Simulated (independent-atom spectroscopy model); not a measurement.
Model calculation of the angle-resolved photoelectron peak ratio of a uniform film on a substrate, with effective attenuation lengths from TPP-2M inelastic mean free paths (nominal band gaps) corrected for elastic scattering by the single-scattering albedo, Dirac-Hartree-Slater cross sections, magic-angle geometry in the dipole approximation. Angles are from the surface normal. Film MoS₂ (4.47 g/cm³) on SiC (3.21 g/cm³), photon energy 9251.7 eV, peaks S 1s (film) and Si 1s (substrate).

Attenuation lengths: 9.12 nm for the film peak in the film, 9.87 nm for the substrate peak in the film and 11.2 nm in the substrate.

Question: The model is R = R∞·[1 − exp(−d/(L_f cos θ))]/exp(−d/(L_s cos θ)), with L_f and L_s the lengths of the film and substrate peaks in the film, and R∞ = 0.9566 the ratio of the two bulk signals. How thick is the film?

```
emission angle (°)  film/substrate ratio
                 0                 0.243
                10                 0.248
                20                 0.261
                30                 0.286
                40                 0.328
                45                 0.359
                50                 0.401
                55                 0.458
```

Answer: d = 2.1 nm. At normal emission 1 − exp(−d/L_f) = 0.206 and exp(−d/L_s) = 0.808, which gives R ≈ 0.243.
